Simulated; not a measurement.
A starting guess for BeAg:

```xyz
2
Lattice="3.0057 0.0000 0.0000 0.0000 3.0057 0.0000 0.0000 0.0000 3.0057" Properties=species:S:1:pos:R:3 pbc="T T T"
Be     0.0000     0.0000     0.0000
Ag     1.5028     1.5028     1.5028
```

Q: What pressure does PBE (plane waves, PAW) find here?

A: -6.2 GPa.

Q: Cell and atoms are relaxed under the start's symmetry. What changes?

A: The volume shrinks by 5.8 % and the energy changes by -16 meV/atom; space group Pm-3m. Structure at the end of this first relaxation, on an 11×11×11 k-mesh:
```xyz
2
Lattice="2.9468 0.0000 0.0000 0.0000 2.9468 0.0000 0.0000 0.0000 2.9468" Properties=species:S:1:pos:R:3 pbc="T T T"
Be     0.0000     0.0000     0.0000
Ag     1.4734     1.4734     1.4734
```

The start of the workflow was typed in or built on a structure type; neither database checked (COD, Materials Project) lists it. Its standing as an ambient phase is unchecked. Symmetry was held in the PBE relaxation; its stability against distortions is not shown here. The run is not spin-polarised. Its formation energy is positive at this level, so this hypothetical CsCl-type cell is unstable against separation into the elements.

Potentials: the earlier of the program's two PAW sets.
